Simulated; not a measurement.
## Ag: computed property card

Ag:
```yaml
crystal:
  lattice:
    - [0.00000, 3.02060, 3.02060]
    - [3.02060, 0.00000, 3.02060]
    - [3.02060, 3.02060, 0.00000]
  atoms:
    - { symbol: Ag, position: [0.00000, 0.00000, 0.00000] }
    - { symbol: Ag, position: [0.25000, 0.25000, 0.25000] }
```

Space group Fd-3m (No. 227), diamond; conventional cell a = b = c = 6.041 Å, α = β = γ = 90.00°.

Method: plane-wave PAW PBEsol. Structure relaxed to zero pressure with the same functional. Other levels are named where they apply.

Cell and energy:

- Volume per atom: 27.56 Å³
- Density: 6.50 g/cm³

Electronic structure:

Electronic character: metallic (no gap)
Density of states at the Fermi level: 0.33 states/eV per atom (mean over ±0.08 eV)
Gap with spin–orbit coupling: none (metallic)

Mechanics:

Bulk modulus (Birch–Murnaghan fit): 41.5 GPa
Pressure derivative B′: 5.5
Elastic constants (relaxed ions, GPa): C11 = 33.1, C12 = 45.4, C44 = -13.3
Mechanical stability: unstable (C has a negative eigenvalue)

Phonons:

* **Highest zone-centre frequency**: 166 cm⁻¹
* **Zone-centre stability**: no imaginary mode at Γ

The start of the workflow was typed in or built on a structure type; neither database checked (COD, Materials Project) lists it. It is not the phase usual at ambient conditions (space group No. 225). The PBEsol relaxation kept the symmetry of its start. The run is not spin-polarised. As this level gives no gap, shear constants depend on the k-mesh and smearing (Fermi–Dirac, 0.1 eV here). As this level gives no gap, phonon frequencies hold no LO–TO term and depend on the k-mesh and smearing (Fermi–Dirac, 0.1 eV here). Scalar-relativistic: spin–orbit coupling is off unless named, which matters more the heavier the elements.

Potentials: the earlier of the program's two PAW sets. The files were generated under PBE; for other functionals the program regenerates the frozen cores, and for LDA and PBEsol the local potential too.
